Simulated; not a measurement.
A plane-wave DFT run (scalar-relativistic PAW potentials unless the input names others): input and command.

```yaml
crystal:
  lattice:
    - [0.0, 4.0388466221, 4.0388466221]
    - [4.0388466221, 0.0, 4.0388466221]
    - [4.0388466221, 4.0388466221, 0.0]
  atoms:
    - { symbol: Rb, position: [0.0, 0.0, 0.0] }
    - { symbol: Tl, position: [0.25, 0.25, 0.25] }
    - { symbol: Tl, position: [0.75, 0.75, 0.75] }
    - { symbol: Tl, position: [0.5, 0.5, 0.5] }
basis:
  ecutwfc: 500
kpoints:
  mp_grid: { grid: [12, 12, 12] }
hamiltonian:
  xc: r2scan
  pseudopotentials: { kind: nc }
scf:
  occupations: { method: gaussian, width: 0.15 }
  max_iter: 60
output:
  forces: true
  eigenvalues: true
  stress: true
magnetization:
  spin_polarized: true
  spin_orbit: true
```

```bash
dft run input.yaml --threads 1 --pin off --max-ram 2560MiB --backend cpu --events-out ev --progress --plain --runs-dir out
```

**Question.** Will this input run?

**Answer.** The program refuses it, because of spin-orbit coupling on scalar files and without noncollinear: true (magnetization: not typed → {"spin_polarized": true, "spin_orbit": true}; hamiltonian.pseudopotentials: not typed → {"kind": "nc"}). Without those keys it is accepted.

Abridged log:
```
Error: 2 input errors — fix all and re-run
  1. inconsistent input (magnetization.spin_orbit, magnetization.noncollinear): true requires noncollinear: true — spin–orbit coupling acts on 2-spinor wavefunctions; set both flags
  2. inconsistent input (magnetization.spin_orbit, hamiltonian.pseudopotentials.kind): true requires a fully-relativistic hamiltonian.pseudopotentials.kind (nc_fr or paw_fr), or kind: all_electron without datasets and paw, which then solves Dirac's equation on LAPW. paw_fr resolves this project's PAW files (source: dft) by j as it reads them
```